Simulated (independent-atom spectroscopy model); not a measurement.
Computed as the mass-weighted sum of elemental attenuation coefficients from the Elam tables. Densities come from database cells, mostly DFT-relaxed, and some compounds are hypothetical. Photon energy 122.1 keV.

**Question.** Order these materials by μ/ρ (cm²/g), smallest first.
A. Zn₂Te₃O₈ (5.584 g/cm³)
B. YMnSi (5.144 g/cm³)
C. CaLa₂Te₄ (6.014 g/cm³)
D. Li₂V₂O₅F₂ (2.535 g/cm³)
E. YbAsO₄ (6.83 g/cm³)

**Answer.** D (0.1727), B (0.3932), A (0.7387), C (1.135), E (1.410).
